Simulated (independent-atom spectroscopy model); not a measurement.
Simulated: specular X-ray reflectivity by Parratt recursion with Névot-Croce roughness and Henke factors; no beam divergence or background; θ is the grazing angle of incidence, not 2θ. Photon energy 17479.3 eV (λ = 0.7093 Å).

**Question.** A film of In lies on Al₂O₃ (density 3.95 g/cm³, roughness 0.65 nm). What thickness, density and surface roughness give this curve?

| θ (°) | log₁₀ R |
| --- | --- |
| 0.07 | -0.01 |
| 0.09 | -0.02 |
| 0.11 | -0.02 |
| 0.13 | -0.03 |
| 0.15 | -0.07 |
| 0.17 | -0.62 |
| 0.19 | -0.90 |
| 0.21 | -1.44 |
| 0.23 | -1.70 |
| 0.25 | -1.61 |
| 0.27 | -2.24 |
| 0.29 | -2.23 |
| 0.31 | -2.12 |
| 0.33 | -2.61 |
| 0.35 | -2.82 |
| 0.37 | -2.56 |
| 0.39 | -2.82 |
| 0.41 | -3.35 |
| 0.43 | -3.04 |
| 0.45 | -3.04 |
| 0.47 | -3.53 |
| 0.49 | -3.62 |
| 0.51 | -3.37 |
| 0.53 | -3.59 |
| 0.55 | -4.11 |
| 0.57 | -3.84 |
| 0.59 | -3.77 |
| 0.61 | -4.16 |
| 0.63 | -4.43 |
| 0.65 | -4.12 |
| 0.67 | -4.22 |
| 0.69 | -4.72 |
| 0.71 | -4.65 |
| 0.73 | -4.46 |
| 0.75 | -4.71 |
| 0.77 | -5.18 |
| 0.79 | -4.90 |
| 0.81 | -4.85 |
| 0.83 | -5.23 |
| 0.85 | -5.50 |
| 0.87 | -5.20 |
| 0.89 | -5.28 |
| 0.91 | -5.76 |
| 0.93 | -5.76 |
| 0.95 | -5.55 |
| 0.97 | -5.76 |
| 0.99 | -6.24 |
| 1.01 | -6.03 |
| 1.03 | -5.94 |
| 1.05 | -6.27 |
| 1.07 | -6.63 |
| 1.09 | -6.35 |
| 1.11 | -6.38 |
| 1.13 | -6.81 |
| 1.15 | -6.95 |
| 1.17 | -6.71 |
| 1.19 | -6.86 |
| 1.21 | -7.33 |
| 1.23 | -7.26 |
| 1.25 | -7.12 |

**Answer.** The curve was made with thickness 27 nm, density 6.8 g/cm³ and roughness 0.63 nm. In a fit the fringe spacing fixes the thickness, the fringe contrast, and the critical angle where the film's is the higher one, the density, and the decay at high angle the roughness. Three successive clear minima on this grid, from 1.07° to 1.21°, give λ/(2Δsin θ) ≈ 29 nm without a refraction correction.
